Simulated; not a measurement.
InGaP₂:
```
CELL_PARAMETERS angstrom
      2.02674     1.17014     6.64481
     -2.02674     1.17014     6.64481
      0.00000    -2.34027     6.64481
ATOMIC_POSITIONS crystal
  In 0.49949 0.49949 0.49949
  Ga 0.99978 0.99978 0.99978
  P  0.88050 0.88050 0.88050
  P  0.37024 0.37024 0.37024
```

Relaxed with PBE. Special points in fractions of this cell's reciprocal vectors: Γ (0.000, 0.000, 0.000); T (0.500, 0.500, 0.500); H2 (0.813, 0.187, 0.500); H0 (0.500, -0.187, 0.187); L (0.500, 0.000, 0.000); S0 (0.344, -0.344, 0.000); S2 (0.656, 0.000, 0.344); F (0.500, 0.000, 0.500).

Question: List the band energies nearest the valence-band maximum at these points for DFT-PBE with PAW potentials.

Answer: In eV from the valence-band maximum; about four levels below and three above (degenerate sets whole), none deeper than 8.9 eV; points with the same levels are listed once.

```tsv
k	below	above
Γ	-1.16 -1.16 -0.20 0.00 0.00	0.53 1.61 3.81 3.81
T	-0.96 -0.96 -0.37 -0.37	1.14 2.34 4.28 4.28
H2	-3.50 -3.22 -2.07 -1.84	2.58 2.69 4.66
L	-3.00 -2.86 -2.11 -1.58	2.00 2.86 4.30
S0	-3.62 -3.16 -2.17 -1.83	2.36 3.44 4.16
F	-2.49 -2.47 -1.10 -0.99	1.23 1.71 2.02
```

Space group R3m. The first step of the workflow began from a Materials Project structure, measured or hypothetical; the Crystallography Open Database copy checked does not list it. With In and Ga taken as one species the cell has the higher symmetry F-43m, so it may be an ordered model of a mixed-site phase. Its standing as an ambient phase is unchecked. The cell was relaxed with PBE under the symmetry of its start; of distortions, only those at the zone centre were tested. Spin–orbit coupling is left out wherever it is not named.

Potentials: the later of the program's two PAW sets.
